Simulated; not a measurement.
**Question.** MgSe (zinc blende, F-43m) is relaxed with r²SCAN in a plane-wave PAW code. What lattice parameters of the conventional cell result?

**Answer.** a = 5.947 Å.

**Question.** Is it a metal or does it have a gap at this level?

**Answer.** A gap of 3.33 eV, direct.

The cell is a constructed one: a structure type filled with these elements; the Crystallography Open Database copy checked does not list it. COD files the formula under space group No. 225, so this cell is another polymorph or a model. Its standing as an ambient phase is unchecked. Symmetry was held in the r²SCAN relaxation; whether a distortion lowers the energy is not shown. Scalar-relativistic: spin–orbit coupling is off unless named, which matters more the heavier the elements.

Potentials: the later of the program's two PAW sets.
